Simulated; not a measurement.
**Computed properties of SnO**

SnO:
Space group F-43m (No. 216); a = b = c = 5.4782 Å, α = β = γ = 90.00°

```csv
atom,site,symmetry,x,y,z
O,4d,-43m,0.7500,0.7500,0.7500
Sn,4a,-43m,0.0000,0.0000,0.0000
```
(The calculation used a cell of 2 atoms; values per cell refer to that cell.)

Space group F-43m (No. 216), zinc blende; conventional cell a = b = c = 5.4782 Å, α = β = γ = 90.00°.

Method: PBE in a plane-wave PAW code. Structure relaxed to zero pressure with the same functional. Other levels are named where they apply.

Cell and energy:

```json
{
 "volume_per_atom": "20.55 Å³",
 "density": "5.44 g/cm³",
 "Formation energy from the elements (no fitted shifts)": "-789 meV/atom"
}
```

Electronic structure:

```json
{
  "electronic_character": "metallic (no gap)",
  "Density of states at the Fermi level": "0.20 states/eV per atom (mean over ±0.08 eV)",
  "Gap with spin–orbit coupling": "none (metallic)"
}
```

Mechanics:

```json
{
 "Bulk modulus (Birch–Murnaghan fit)": "59.4 GPa",
 "Pressure derivative B′": "3.5"
}
```

The start of the workflow was typed in or built on a structure type; neither database checked (COD, Materials Project) lists it. It is not the phase usual at ambient conditions (space group No. 129). The cell was relaxed with PBE under the symmetry of its start; its stability against distortions is not shown here. The volume moved by 23 % from the start of the relaxation. The references are the lowest solids computed at this level, not always the standard phases (solids in place of the gases). Spin–orbit coupling is left out wherever it is not named.

Potentials: the earlier of the program's two PAW sets.
